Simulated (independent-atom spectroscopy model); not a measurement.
# LiMnSO₄F: ion backscattering

Material: LiMnSO₄F, density 2.935 g/cm³ (from a DFT-relaxed cell). Simulated ion backscattering from a thin film (Rutherford cross sections with L'Ecuyer screening, mean atomic weights, no energy loss or resonances); ideal resolution, and atoms about as light as the ion give no peak.

Conditions: 2 MeV ⁴He ions, scattering angle 170°.

```tsv
energy (keV)	assignment	relative intensity	kinematic factor	cross section (b/sr)
147	Li	0.66	0.0733	0.00533
725	O	36.5	0.3625	0.0741
856	F	12.0	0.4278	0.0974
1215	S	40.2	0.6076	0.326
1497	Mn	100.0	0.7485	0.811
```

Q: How do the shares of the listed intensity compare with the atomic fractions?

A: Mn: 52.8 % of the intensity, 12.5 % of the atoms; S: 21.2 % of the intensity, 12.5 % of the atoms; O: 19.3 % of the intensity, 50.0 % of the atoms; F: 6.3 % of the intensity, 12.5 % of the atoms; Li: 0.3 % of the intensity, 12.5 % of the atoms. The Rutherford cross section grows roughly as Z².
